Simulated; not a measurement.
## CaC2-type AcC2

Method: PBEsol, scalar-relativistic; no spin polarisation; PAW, 600 eV, Γ-centred 12×12×12 mesh, 0.05 eV Gaussian smearing. The datasets are the program's generated set soft_2.

```
Ac C
1.0
    -2.01888    2.01888    3.37618
     2.01888   -2.01888    3.37618
     2.01888    2.01888   -3.37618
Ac C
1 2
Direct
  0.00000 0.00000 0.00000
  0.40413 0.40413 0.00000
  0.59587 0.59587 0.00000
```

The structure was built from a prototype; whether the compound forms in it isn't claimed.

Path: Γ–X–P–N–Γ–M–S | S0–Γ | X–R | G–M, with Γ = (0.000, 0.000, 0.000), X = (0.000, 0.000, 0.500), P = (0.250, 0.250, 0.250), N = (0.000, 0.500, 0.000), M = (0.500, 0.500, -0.500), S = (0.339, 0.661, -0.339), S0 = (-0.339, 0.339, 0.339), R = (-0.179, 0.179, 0.500), G = (0.500, 0.500, -0.179) in reciprocal vectors of the calculation's cell.

Question: Is it a metal or an insulator, and if it has a gap, where are the band edges on this path?

Answer: A metal: bands cross the Fermi level.

Bands as a text map, energy in eV from the Fermi level (dashes), each leg drawn with the same width:
```
  2.86 |     ***                       * *       *     *    ****** **    *   
  2.57 | *  *   *              *   * **         * **      *          *       
  2.29 |*  *     *                  *            *  *      *                 
  2.00 |                     ** *       *         ***                   *    
  1.71 |   *      *         *                       **  *             *      
  1.43 |  *                * * * *                **                         
  1.14 |           *        * *   *    *              *  *             *     
  0.86 | **               **   **  *             *   * *  *                  
  0.57 |*           *     *      *  ***         *          *            *    
  0.29 | *           *   *      ***   *               * *             *      
  0.00 |*---------------*---------****-*-------*-------*****-------------*---
 -0.29 | *            **                *     *                      *       
 -0.57 |  *          *                   *****                            ***
 -0.86 |                                                           **        
 -1.14 |   *        *                                             *          
 -1.43 |           *                                             *           
 -1.71 |    *     *                                             *            
 -2.00 |     *   *                                            **             
 -2.29 |      ***    **********         **                  **               
 -2.57 |           **          *          *                                  
 -2.86 |          *             *      *   *******                     ******
 -3.14 |    *********                             ***       ***********      
 -3.43 |****  * *   *****        *************       *    **    *************
 -3.71 | *   ***        **        *          ***      ****  ****          *  
 -4.00 |  ***            **      *             ***      *       **       *   
 -4.29 |     *            **    ***  *          * ***  *          *          
 -4.57 |                    *****  *             *   **            *** **    
 -4.86 |**  *              *   *    *             **     ***          *      
        Γ      X      P      N      Γ      M      SS       ΓX      RG       M
```

The calculation's cell holds 29 valence electrons, an odd number. Without magnetic order each band takes two, so one stays part-filled and the crystal must be a metal.

These numbers lack spin–orbit coupling. Spin polarisation wasn't tried.

Timing: a run of the PBEsol single point behind this (3 atoms in its input) took 24 s (wall time) on 4 threads of Intel Xeon Platinum 8259CL (Skylake/Cascade Lake), with a peak memory of 1.1 GiB. Command: `dft run input.yaml --threads 4 --pin off --max-ram 4096MiB --backend cpu --events-out ev --progress --plain --runs-dir out`. The host was shared with other jobs. The program was a development build.
